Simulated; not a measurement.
A starting guess for SiRh:

```
CELL_PARAMETERS angstrom
      3.28827     0.00000     0.00000
     -1.64414     2.84773     0.00000
      0.00000     0.00000     3.20919
ATOMIC_POSITIONS crystal
  Rh 0.00000 0.00000 0.00000
  Si 0.66667 0.33333 0.50000
```

Question: What pressure does plane-wave PAW PBE find here?

Answer: -6.5 GPa.

Question: Cell and atoms are relaxed under the start's symmetry. What changes?

Answer: The volume shrinks by 1.3 % and the energy changes by -144 meV/atom; space group P-6m2. Structure at the end of this first relaxation, on a coarse k-mesh:
```
CELL_PARAMETERS angstrom
      3.53294     0.00000     0.00000
     -1.76647     3.05961     0.00000
      0.00000     0.00000     2.74315
ATOMIC_POSITIONS crystal
  Rh 0.00000 0.00000 0.00000
  Si 0.66667 0.33333 0.50000
```

A made-up cell: these elements were put on the sites of a structure type; neither database checked (COD, Materials Project) lists it. COD files the formula under space group No. 14, so this cell is another polymorph or a model. Its standing as an ambient phase is unchecked. Symmetry was held in the PBE relaxation; whether a distortion lowers the energy is not shown. No spin polarisation was allowed.

Potentials: the later of the program's two PAW sets.
